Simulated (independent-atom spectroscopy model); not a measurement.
**X-ray reflectivity of Ir / MgF₂ / Ag / MgO**

Simulated: specular X-ray reflectivity by Parratt recursion with Névot-Croce roughness and Henke factors; no beam divergence or background; θ is the grazing angle of incidence, not 2θ. Photon energy 17479.3 eV; layers from the top.

| layer | density (g/cm³) | thickness (nm) | roughness of its top (nm) |
| --- | --- | --- | --- |
| Ir | 21.68 | 4.48 | 0.18 |
| MgF₂ | 3.05 | 29 | 0.36 |
| Ag | 10.16 | 44.1 | 0.3 |
| MgO | 3.58 | substrate | 0.65 |

```csv
θ (°),log₁₀ R
0.06,-0.02
0.07,-0.03
0.08,-0.03
0.09,-0.04
0.1,-0.04
0.11,-0.05
0.12,-0.06
0.13,-0.04
0.14,-0.06
0.15,-0.08
0.16,-0.81
0.17,-0.06
0.18,-0.09
0.19,-0.14
0.2,-0.35
0.21,-0.15
0.22,-0.20
0.23,-0.22
0.24,-0.34
0.25,-0.48
0.26,-0.35
0.27,-0.40
0.28,-0.36
0.29,-0.49
0.3,-0.60
0.31,-0.69
0.32,-0.66
0.33,-0.62
0.34,-0.74
0.35,-0.77
0.36,-1.06
0.37,-1.03
0.38,-1.09
0.39,-1.06
0.4,-1.08
0.41,-1.40
0.42,-1.47
0.43,-1.78
0.44,-1.62
0.45,-1.61
```

The reflectivity stays below one half from 0.24° on. Away from its ends the grid shows 8 minima deeper than 0.02 in log₁₀ R, and log₁₀ R is -1.6 at 0.45°. Above the critical angle this step would barely resolve the fastest fringes.
